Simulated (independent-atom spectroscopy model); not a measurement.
**Na₂Hf₂O₅: ion backscattering**

Material: Na₂Hf₂O₅, density 6.468 g/cm³ (from a DFT-relaxed cell). Simulated ion backscattering from a thin film (Rutherford cross sections with L'Ecuyer screening, mean atomic weights, no energy loss or resonances); ideal resolution, and atoms about as light as the ion give no peak.

Input settings:

```yaml
task: "rbs"
elements: ["Na", "Hf", "O"]
counts: [2, 2, 5]
density: 6.468   # g/cm^3
ion: "He"
ion_energy: 2.0   # MeV
scattering_angle: 165   # deg
```

Conditions: 2 MeV ⁴He ions, scattering angle 165°.

```
energy (keV)  assignment  relative intensity  kinematic factor  cross section (b/sr)
         732           O                 2.8            0.3659                0.0757
        1001          Na                 2.2            0.5007                 0.153
        1831          Hf               100.0            0.9156                  6.84
```
